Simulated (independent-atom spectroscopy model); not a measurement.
# YH₃O₃: neutron scattering length density

Material: YH₃O₃, density 3.863 g/cm³ (from a cell in the Crystallography Open Database). Computed from tabulated neutron scattering lengths and cross sections; absorption goes as the wavelength, and magnetic scattering is left out.

Input settings:

```yaml
task: "neutron"
elements: ["Y", "H", "O"]
counts: [1, 3, 3]
density: 3.863   # g/cm^3
wavelength: 1.798   # A
hydrogen: "deuterium"
```

Wavelength 1.798 Å, hydrogen as deuterium at the same cell volume (the density given is that of the natural compound).

```
Scattering length density                                : 7.51 × 10⁻⁶ Å⁻²
Critical q                                               : 0.0194 Å⁻¹
Absorption coefficient                                   : 0.0213 cm⁻¹
Incoherent coefficient                                   : 0.105 cm⁻¹
N × coherent cross section (no crystal structure)        : 0.615 cm⁻¹
1/e length, absorption and incoherent                    : 79.3 mm
X-ray scattering length density at Cu Kα (rₑNΣf₁, Henke) : 30.9 × 10⁻⁶ Å⁻²
```
